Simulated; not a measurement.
# How far is this KTiC₂ from the hull?

These are results of DFT PBE, scalar-relativistic, plane waves, PAW, not measurements. Settings: cutoff 420 eV, Γ-centred meshes spaced at most about 0.3 Å⁻¹, and about 0.25 Å⁻¹ or finer for metals (2π included), Gaussian smearing. No spin polarisation.

Energies over the elements count from the elements' standard structures at the same level, with no fitted energy shifts.

These are static total energies at zero pressure. The reference form of C is held partly by dispersion forces, which this level lacks.

The competitors are the elements and 6 reference phases of this chemical system (from databases or known types: KC, KC8, Ti2C, Ti3C2, Ti8C5, TiC), relaxed at the same level; some compounds that the Crystallography Open Database lists (KC10) aren't among them, so the margin is a lower bound.

The candidate was reached from: K between sheets of the ZrN2 type, stage 1, changed on relaxing.

```cif
data_structure
_symmetry_space_group_name_H-M 'P 1'
_symmetry_Int_Tables_number 1
_cell_length_a 3.0184
_cell_length_b 3.0184
_cell_length_c 6.0160
_cell_angle_alpha 90.000
_cell_angle_beta 90.000
_cell_angle_gamma 90.000
_cell_volume 54.81
loop_
_atom_site_label
_atom_site_type_symbol
_atom_site_fract_x
_atom_site_fract_y
_atom_site_fract_z
_atom_site_occupancy
K1 K 0.00000 0.00000 0.00000 1
Ti1 Ti 0.00000 0.00000 0.50000 1
C1 C 0.50000 0.50000 0.38060 1
C2 C 0.50000 0.50000 0.61940 1
```

**Question.** Where does it stand against these competitors?

**Answer.** Not stable. Its formation energy is 0.257 eV/atom. The lowest competing mixture at this composition is this:

| phase | space group | source | share of atoms | ΔE_f (eV/atom) |
| --- | --- | --- | --- | --- |
| K | - | element | 0.2188 | -0.0013 |
| KC8 | Fddd (No. 70) | Materials Project | 0.2812 | -0.032 |
| TiC | Fm-3m (No. 225) | textbook type | 0.5000 | -0.831 |

The lowest database cell of K (-0.0013) lies slightly below the reference, hence the non-zero entry.

The mixture lies at -0.425 eV/atom, and the candidate lies at least 0.68 eV/atom above it. The candidate matches no cell in the subsets of the Crystallography Open Database and the Materials Project at hand. The margin is far too high for a likely synthesis. It holds C–C pairs (shortest 1.44 Å).
